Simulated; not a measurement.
MgSe (zinc blende, F-43m), DFT-PBE with PAW potentials: ε∞ = 4.67, cell volume 53.87 Å³. Infrared-active transverse modes:

| ω_TO (cm⁻¹) | oscillator strength S_xx (e²/amu) |
|---|---|
| 261.3 | 0.1968 |

### Question
Compute the static dielectric constant.

### Answer
Each mode adds (4.921e7/V) S/ω²: 2.63. So ε0 = 7.30.

### Question
What LO frequency does the Lyddane–Sachs–Teller relation give?

### Answer
ω_LO = ω_TO √(ε0/ε∞) = 327 cm⁻¹.

The cell is a constructed one: a structure type filled with these elements; the Crystallography Open Database copy checked does not list it. COD files the formula under space group No. 225, so this cell is another polymorph or a model. Its standing as an ambient phase is unchecked. Symmetry was held in the PBE relaxation; phonons on a q-mesh show no instability. Spin–orbit coupling is left out wherever it is not named.

Potentials: the later of the program's two PAW sets.
